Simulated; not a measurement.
Al4C3 (R-3m), relaxed and computed with several functionals (plane waves, PAW).

| functional | a (Å) | c (Å) | V (Å³/atom) | gap (eV) | ΔH_f (eV/atom) |
|---|---|---|---|---|---|
| r²SCAN | (withheld) | (withheld) | (withheld) | (withheld) | (withheld) |
| PBE | 3.355 | 25.122 | 11.66 | 1.33 | -0.09 |
| PBEsol | 3.338 | 24.979 | 11.48 | 1.25 | -0.09 |

Task: Some entries are withheld; supply them.

Result: 
- r²SCAN, a (Å): 3.337
- r²SCAN, c (Å): 24.948
- r²SCAN, V (Å³/atom): 11.46
- r²SCAN, gap (eV): 1.71
- r²SCAN, ΔH_f (eV/atom): -0.22

Standing as an ambient phase not checked: Al4C3, R-3m (Al on 6c, Al on 6c, C on 6c, C on 3a). All cells were relaxed under the symmetry of their starts (and spin orders); stability against distortions was not tested throughout.

Potentials: the later of the program's two PAW sets.

The program is a plane-wave DFT code.

Formation energies count from the lowest solids of the elements computed at the same level, not from gases.
